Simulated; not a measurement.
ZnO in space group P4_2/mmc (No. 131; Zn on 2c, O on 2e), PBE in a plane-wave PAW code, all energies at zero smearing, with the estimated change up to a 700 eV cutoff added, with one set of potentials and settings (totals compare only within such a set). Cell of 4 atoms (2 Zn, 2 O): -7772.435 eV.

```
element                            reference phase  E (eV/atom)
-------  -----------------------------------------  -----------
Zn                       C2/m, 3 atoms in the cell   -3319.0295
O        C2/m, 4 atoms in the cell, spin-polarised    -565.0000
```

Formation energy per atom, worked out: (-7772.435 − 2×(-3319.0295) − 2×(-565.0000))/4 = -1.094 eV/atom (-106 kJ per mol of atoms), at 0 K, without zero-point energy or fitted corrections.

A made-up cell: these elements were put on the sites of a structure type; neither database checked (COD, Materials Project) lists it. It is not the phase usual at ambient conditions (space group No. 186). The cell was relaxed with PBE under the symmetry of its start; whether a distortion lowers the energy is not shown. The references are the lowest solids computed at this level, not always the standard phases (solids in place of the gases).

Potentials: the later of the program's two PAW sets.
